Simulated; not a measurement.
Each is relaxed and computed with r²SCAN in a plane-wave PAW code. Which is the only metal?
A. CaC2, C2/c (Ca on 4e, C on 8f)
B. Sc3RuC4, C2/m (Pearson symbol mS32)
C. KScS2O8, C2/m (Pearson symbol mS24)
D. Na2CO3, C2/m (Pearson symbol mS24)

B, Sc3RuC4, C2/m (Pearson symbol mS32). Sc3RuC4: metal; Na2CO3: gap 4.84 eV (indirect); KScS2O8: gap 4.99 eV (indirect); CaC2: gap 2.31 eV (indirect). Standing as an ambient phase not checked: Sc3RuC4, C2/m (Pearson symbol mS32); Na2CO3, C2/m (Pearson symbol mS24); KScS2O8, C2/m (Pearson symbol mS24); CaC2, C2/c (Ca on 4e, C on 8f). All cells were relaxed under the symmetry of their starts (and spin orders); stability against distortions was not tested throughout. Rows with no word on spin ran without spin polarisation. Spin–orbit coupling is left out wherever it is not named.

Potentials: the later of the program's two PAW sets.
